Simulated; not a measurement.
CaCu₂S₂:
Space group P-3m1 (No. 164); a = 3.8944 Å, b = 3.8944 Å, c = 6.5063 Å, α = 90.00°, β = 90.00°, γ = 120.00°

```csv
atom,site,symmetry,x,y,z
Cu,2d,3m.,0.3333,0.6667,0.3744
Ca,1a,-3m.,0.0000,0.0000,0.0000
S,2d,3m.,0.6667,0.3333,0.2588
```

Relaxed at zero pressure with the unnamed program at the r²SCAN level (PAW).

Question: The volume is raised by 9 % and shape and atoms relax at that volume. What pressure results, and how do the axes share the change?

Answer: -5.9 GPa; a 3.0 %, b 3.0 %, c 2.8 %; the energy rises by 31 meV/atom.

Question: The gap sampled on the k-mesh is 1.62 eV before. And after?

Answer: 1.27 eV.

Question: Give the new structure.

Answer: 
Space group P-3m1 (No. 164); a = 4.0098 Å, b = 4.0098 Å, c = 6.6894 Å, α = 90.00°, β = 90.00°, γ = 120.00°

```json
[
 {"atom": "Cu", "site": "2d", "symmetry": "3m.", "x": "0.3333", "y": "0.6667", "z": "0.3782"},
 {"atom": "Ca", "site": "1a", "symmetry": "-3m.", "x": "0.0000", "y": "0.0000", "z": "0.0000"},
 {"atom": "S", "site": "2d", "symmetry": "3m.", "x": "0.6667", "y": "0.3333", "z": "0.2607"}
]
```

The phase is kept; no other phase was compared at this pressure.

The workflow started from an entry of the Crystallography Open Database (COD, 293 K). Whether it is the stable phase at ambient conditions was not checked. Symmetry was held in the r²SCAN relaxation; its stability against distortions is not shown here. The run is not spin-polarised.

Potentials: the later of the program's two PAW sets.
